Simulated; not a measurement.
What does the program print for the nuclei with this input?

The cell is a computed structure from the Materials Project (it need not be an observed phase).

```yaml
crystal:
  lattice:
    - [2.8307499773, 1.6343342614, 6.9009752026]
    - [-2.8307499773, 1.6343342614, 6.9009752026]
    - [0.0, -3.2686685228, 6.9009752026]
  atoms:
    - { symbol: V, position: [0.596796, 0.596796, 0.596796] }
    - { symbol: P, position: [0.401793, 0.401793, 0.401793] }
    - { symbol: Pb, position: [0.213779, 0.213779, 0.213779] }
    - { symbol: Pb, position: [0.793006, 0.793006, 0.793006] }
    - { symbol: Pb, position: [0.004065, 0.004065, 0.004065] }
    - { symbol: O, position: [0.326251, 0.326251, 0.326251] }
    - { symbol: O, position: [0.68032, 0.68032, 0.68032] }
    - { symbol: O, position: [0.276291, 0.276291, 0.727952] }
    - { symbol: O, position: [0.276291, 0.727952, 0.276291] }
    - { symbol: O, position: [0.727952, 0.276291, 0.276291] }
    - { symbol: O, position: [0.734634, 0.734634, 0.234187] }
    - { symbol: O, position: [0.734634, 0.234187, 0.734634] }
    - { symbol: O, position: [0.234187, 0.734634, 0.734634] }
kpoints:
  mp_grid: { grid: [5, 5, 5] }
scf:
  occupations: { method: fermi_dirac, width: 0.02 }
hamiltonian:
  xc: r2scan
  pseudopotentials: { kind: paw }
output:
  forces: true
  stress: true
  populations: true
  efg:
    quadrupole_moments_barn: { V: -0.052, O: -0.02558 }
    contact_densities: true
```

```sh
dft run input.yaml --threads 1 --pin off --max-ram 2560MiB --backend cpu --events-out ev --progress --plain --runs-dir out
```

Of the output, the block on the nuclei alone is shown; the set-up, the SCF iterations, energies, forces and stress are cut. One atom of each set with nearly equal values is shown.

```
--- PAW observables at the nuclei: V_zz in 10²¹ V/m², potentials from the cell's mean, atoms counted from 1 ---
  atom   1  V  V_zz =    -1.150486   η = 0.0000   by run symmetry: allowed   C_q = +1.4466 MHz
            electrostatic potential = -2689.590856 V   contact ρ = 65950.152975 e/Å³
  atom   2  P  V_zz =    +0.747806   η = 0.0000   by run symmetry: allowed
            electrostatic potential = -1492.850212 V   contact ρ = 15982.939980 e/Å³
  atom   3  Pb V_zz =   -12.521971   η = 0.0000   by run symmetry: allowed
            electrostatic potential = -17477.709354 V   contact ρ = 16525829.332220 e/Å³
  atom   4  Pb V_zz =   -26.719217   η = 0.0000   by run symmetry: allowed
            electrostatic potential = -17478.199368 V   contact ρ = 16525870.266009 e/Å³
  atom   5  Pb V_zz =   -19.648399   η = 0.0000   by run symmetry: allowed
            electrostatic potential = -17478.423870 V   contact ρ = 16525891.302426 e/Å³
  atom   6  O  V_zz =   +10.874310   η = 0.0000   by run symmetry: allowed   C_q = -6.7260 MHz
            electrostatic potential = -625.134832 V   contact ρ = 2151.418968 e/Å³
  atom   7  O  V_zz =    +3.410241   η = 0.0000   by run symmetry: allowed   C_q = -2.1093 MHz
            electrostatic potential = -625.190521 V   contact ρ = 2154.225837 e/Å³
  atom   8  O  V_zz =    +7.998408   η = 0.1128   by run symmetry: allowed   C_q = -4.9472 MHz
            electrostatic potential = -625.154088 V   contact ρ = 2152.589698 e/Å³
  atom  11  O  V_zz =    -2.069644   η = 0.3443   by run symmetry: allowed   C_q = +1.2801 MHz
            electrostatic potential = -625.020243 V   contact ρ = 2154.922872 e/Å³
```

Hardware: 1 thread of Arm Neoverse V2 (aarch64; 8 cores open to the job, memory cap 2.5 GiB, no GPU), a shared host with a load of 0.5 a core. Wall time 89 s, CPU time 89 s, peak memory 1.4 GiB.

At this cell the r2SCAN pressure is -6 GPa, so with r2SCAN the cell would shrink if it were relaxed. The entry's cell may itself be off. The largest force is 1.2 eV/Å, so the atoms aren't at the calculated equilibrium and relaxing them would move these values. Spin–orbit coupling is left out, which by the program's warning shifts gradients at and beside Pb by some per cent, and by up to a factor of two.
